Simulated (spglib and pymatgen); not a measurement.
Space group I4/mcm (No. 140); a = b = 6.530 Å, c = 11.871 Å, α = β = γ = 90.00°

```
atom  site  symmetry       x       y       z
----  ----  --------  ------  ------  ------
Ta     16l       ..m  0.3350  0.1650  0.1499
Ta      4c     4/m..  0.0000  0.0000  0.0000
Si      8h      m.2m  0.1296  0.3704  0.0000
Si      4a       422  0.0000  0.0000  0.2500
```

**Question.** Do the factor-group analysis of the Γ-point phonons.

**Answer.** Point group 4/mmm, 16 atoms in the primitive cell, 48 modes. Γ = 3A1g + 3A2g + 2B1g + 3B2g + 5Eg + 2A1u + 5A2u + 3B1u + B2u + 8Eu. Acoustic: A2u + Eu. IR active: 4A2u + 7Eu. Raman active: 3A1g + 2B1g + 3B2g + 5Eg. Silent: 3A2g + 2A1u + 3B1u + B2u. (Labels as in phonopy's character tables, standard setting.)

Coordinates from mp-1989 of the Materials Project (computed, not measured). By spglib and pymatgen, symprec 0.01 Å.
